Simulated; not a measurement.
Input:

InP:
```yaml
crystal:
  lattice:
    - [4.15257, 0.00000, 0.00000]
    - [-2.07628, 3.59623, 0.00000]
    - [0.00000, 0.00000, 13.59703]
  atoms:
    - { symbol: In, position: [0.66667, 0.33333, 0.00000] }
    - { symbol: P, position: [0.66667, 0.33333, 0.18771] }
    - { symbol: In, position: [0.00000, 0.00000, 0.25012] }
    - { symbol: P, position: [0.00000, 0.00000, 0.43717] }
    - { symbol: In, position: [0.33333, 0.66667, 0.50000] }
    - { symbol: P, position: [0.33333, 0.66667, 0.68771] }
    - { symbol: In, position: [0.00000, 0.00000, 0.75012] }
    - { symbol: P, position: [0.00000, 0.00000, 0.93717] }
```

This is the PBEsol-relaxed structure. Tensor components refer to the Cartesian frame of this cell.

Problem. All from plane-wave PAW PBEsol, unless another level is named. Estimate the electron effective mass with spin–orbit coupling.

Solution. 0.049 mₑ (isotropic).

Problem. Predict the HSE06 gap on the PBEsol cell.

Solution. 1.48 eV.

Problem. What about the hole effective mass, band 2 of 2 at the edge?

Solution. 0.048 along x, 0.99 along z (mₑ).

Space group P6_3mc. The start of the workflow was typed in or built on a structure type; the Crystallography Open Database copy checked does not list it. It is not the phase usual at ambient conditions (space group No. 216). Symmetry was held in the PBEsol relaxation; whether a distortion lowers the energy is not shown. Spin–orbit coupling is left out wherever it is not named.

Potentials: the earlier of the program's two PAW sets. The files were generated under PBE; for other functionals the program regenerates the frozen cores, and for LDA and PBEsol the local potential too.
